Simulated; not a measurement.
Relaxed-ion elastic tensor of Al$_{4}$C$_{3}$ in space group R-3m (No. 166; Al on 6c, Al on 6c, C on 6c, C on 3a) in GPa (Voigt order), DFT-PBEsol with PAW potentials; density 2.98 g/cm³, 11.48 Å³ per atom.

|  | 1 | 2 | 3 | 4 | 5 | 6 |
|---|---|---|---|---|---|---|
| 1 | 329 | 120 | 55.0 | -11.5 | 0.0 | 0.0 |
| 2 | 120 | 329 | 55.0 | 11.5 | 0.0 | 0.0 |
| 3 | 55.0 | 55.0 | 369 | 0.0 | 0.0 | 0.0 |
| 4 | -11.5 | 11.5 | 0.0 | 105 | 0.0 | 0.0 |
| 5 | 0.0 | 0.0 | 0.0 | 0.0 | 105 | -11.5 |
| 6 | 0.0 | 0.0 | 0.0 | 0.0 | -11.5 | 105 |

**Question.** Is the crystal mechanically stable?

**Answer.** Yes: the smallest eigenvalue of C is 93.3 GPa.

**Question.** Work out the Voigt, Reuss and Hill averages.

**Answer.** K_V = 165, K_R = 165, K_H = 165; G_V = 116, G_R = 112, G_H = 114 GPa.

**Question.** Give Young's modulus, Poisson's ratio, Pugh's ratio and the universal anisotropy index.

**Answer.** E = 9KG/(3K + G) = 278 GPa; ν = 0.22; K/G = 1.45 (brittle by the Pugh limit of 1.75); A_U = 5G_V/G_R + K_V/K_R − 6 = 0.21.

**Question.** Estimate the sound speeds and the Debye temperature.

**Answer.** v_l = √((K + 4G/3)/ρ) = 10300 m/s, v_t = √(G/ρ) = 6190 m/s, mean 6840 m/s; Θ = (h/k)(3n/4πV)^(1/3) v_m = 903 K.

**Question.** How much does each axis shrink under pressure?

**Answer.** Linear compressibilities β_i = Σ_j S_ij (j = 1 to 3): x 2.0, y 2.0, z 2.1 per TPa.

The workflow started from a Materials Project entry (that database holds measured and hypothetical structures alike); the Crystallography Open Database files this formula in space group No. 166, but the cells were not matched. Its standing as an ambient phase is unchecked. Symmetry was held in the PBEsol relaxation; its stability against distortions is not shown here.

Potentials: the later of the program's two PAW sets.
